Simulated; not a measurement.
Problem. RbAlF$_{4}$ in space group P4/mmm (No. 123; Rb on 1a, Al on 1d, F on 2h, F on 2e) is relaxed with DFT-r²SCAN with PAW potentials. What lattice parameters of the conventional cell result?

Solution. a = 3.658 Å, c = 6.267 Å.

Problem. Give the free coordinates with the occupied sites.

Solution. In one choice of origin and axes:

```json
[
 {"atom": "Rb", "site": "1a", "symmetry": "4/mmm", "x": "0.0000", "y": "0.0000", "z": "0.0000"},
 {"atom": "Al", "site": "1d", "symmetry": "4/mmm", "x": "0.5000", "y": "0.5000", "z": "0.5000"},
 {"atom": "F", "site": "2h", "symmetry": "4mm", "x": "0.5000", "y": "0.5000", "z": "0.2187"},
 {"atom": "F", "site": "2e", "symmetry": "mmm.", "x": "0.0000", "y": "0.5000", "z": "0.5000"}
]
```

Problem. Is it a metal or does it have a gap at this level?

Solution. A gap of 8.06 eV, indirect.

The workflow started from a Materials Project entry (that database holds measured and hypothetical structures alike); the Crystallography Open Database files this formula in space group No. 123, but the cells were not matched. Whether it is the stable phase at ambient conditions was not checked. The r²SCAN relaxation kept the symmetry of its start; whether a distortion lowers the energy is not shown. Scalar-relativistic: spin–orbit coupling is off unless named, which matters more the heavier the elements.

Potentials: the later of the program's two PAW sets.
